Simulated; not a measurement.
Question: AlPt$_{3}$ (Cu3Au type, Pm-3m) is relaxed with the unnamed program at the LDA level (PAW). What lattice parameters of the conventional cell result?

Answer: a = 3.849 Å.

The workflow started from a Materials Project entry (that database holds measured and hypothetical structures alike); the Crystallography Open Database copy checked does not list it. Its standing as an ambient phase is unchecked. Symmetry was held in the LDA relaxation; its stability against distortions is not shown here. The run is not spin-polarised. Scalar-relativistic: spin–orbit coupling is off unless named, which matters more the heavier the elements.

Potentials: the later of the program's two PAW sets.
